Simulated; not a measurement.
An input:

Input:
```yaml
crystal:
  lattice:
    - [2.1762955325, 1.2564848115, 9.9646040149]
    - [-2.1762955325, 1.2564848115, 9.9646040149]
    - [0.0, -2.5129696231, 9.9646040149]
  atoms:
    - { symbol: Bi, position: [0.5998038234, 0.5998038234, 0.5998038234] }
    - { symbol: Bi, position: [0.4001961766, 0.4001961766, 0.4001961766] }
    - { symbol: Te, position: [0.7910162452, 0.7910162452, 0.7910162452] }
    - { symbol: Te, position: [0.2089837548, 0.2089837548, 0.2089837548] }
    - { symbol: Te, position: [0.0, 0.0, 0.0] }
kpoints:
  mp_grid: { grid: [8, 8, 8] }
basis: { xc_grid: 2 }
hamiltonian:
  xc: lda
  pseudopotentials: { paw: { folder: ./paw }, kind: paw }
scf:
  occupations: { method: gaussian, width: 0.01 }
relax:
  f_tol: 0.002
  max_steps: 60
  cell: { stress_tol: 0.008 }
output: { eigenvalues: true }
```

How many symmetry operations and irreducible k-points will the run report?

12 operations, 65 of 512 k-points.

With a cutoff of 420 eV, how many plane waves at Γ?

3225.

It took roughly 70 core-seconds on shared server cores.

Space group R-3m. The cell was relaxed with LDA under the symmetry of its start. A crystal of weakly bound layers computed without a dispersion correction: the cell and the soft elastic constants depend strongly on that. Spin–orbit coupling is left out wherever it is not named.

Potentials: the earlier of the program's two PAW sets. The files were generated under PBE; for other functionals the program regenerates the frozen cores, and for LDA and PBEsol the local potential too.

The program is a plane-wave DFT code.
